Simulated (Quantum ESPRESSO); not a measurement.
pw.x input (Quantum ESPRESSO 7.5; PBE, PseudoDojo standard norm-conserving files, scalar-relativistic):

```
&CONTROL
  calculation = 'scf'
  pseudo_dir = './pseudo'
  outdir = './out'
  tprnfor = .true.
  tstress = .true.
/
&SYSTEM
  ibrav = 0
  nat = 4
  ntyp = 2
  ecutwfc = 66.0
  ecutrho = 264.0
  occupations = 'smearing'
  smearing = 'fd'
  degauss = 0.002
  nbnd = 25
/
&ELECTRONS
  conv_thr = 4e-10
/
ATOMIC_SPECIES
Cs 132.9055 Cs.upf
Bi 208.9804 Bi.upf
CELL_PARAMETERS angstrom
  0.000000000000   4.587935578000   4.587935578000
  4.587935578000   0.000000000000   4.587935578000
  4.587935578000   4.587935578000   0.000000000000
ATOMIC_POSITIONS crystal
Cs   0.250000000000   0.250000000000   0.250000000000
Cs   0.750000000000   0.750000000000   0.750000000000
Cs   0.500000000000   0.500000000000   0.500000000000
Bi   0.000000000000   0.000000000000   0.000000000000
K_POINTS automatic
6 6 6 0 0 0
```

End of the output:

```
     total energy              =    -303.95149433 Ry
     estimated scf accuracy    <       0.00000013 Ry
     total energy              =    -303.95149452 Ry
     estimated scf accuracy    <       0.00000007 Ry
     total energy              =    -303.95149454 Ry
     estimated scf accuracy    <          2.8E-09 Ry
[...]
     the Fermi energy is     6.9526 ev
!    total energy              =    -303.95149454 Ry
     estimated scf accuracy    <          2.2E-10 Ry
     smearing contrib. (-TS)   =      -0.00000012 Ry
     internal energy E=F+TS    =    -303.95149442 Ry
     The total energy is F=E-TS. E is the sum of the following terms:
     one-electron contribution =     -91.43125522 Ry
     hartree contribution      =      62.57454932 Ry
     xc contribution           =     -84.24271349 Ry
     ewald contribution        =    -190.85207502 Ry
     convergence has been achieved in  10 iterations
     Forces acting on atoms (cartesian axes, Ry/au):
     atom    1 type  1   force =     0.00000000    0.00000000    0.00000000
     atom    2 type  1   force =     0.00000000    0.00000000    0.00000000
     atom    3 type  1   force =     0.00000000    0.00000000    0.00000000
     atom    4 type  2   force =    -0.00000000   -0.00000000    0.00000000
     Total force =     0.000000     Total SCF correction =     0.000000
     Computing stress (Cartesian axis) and pressure
          total   stress  (Ry/bohr**3)                   (kbar)     P=       11.25
   0.00007645  -0.00000000   0.00000000           11.25       -0.00        0.00
   0.00000000   0.00007645  -0.00000000            0.00       11.25       -0.00
  -0.00000000  -0.00000000   0.00007645           -0.00       -0.00       11.25
```
In a gapped system the printed Fermi energy is only some level inside the gap.

Spin-orbit coupling is not included.

Geometry relaxed with PBEsol.
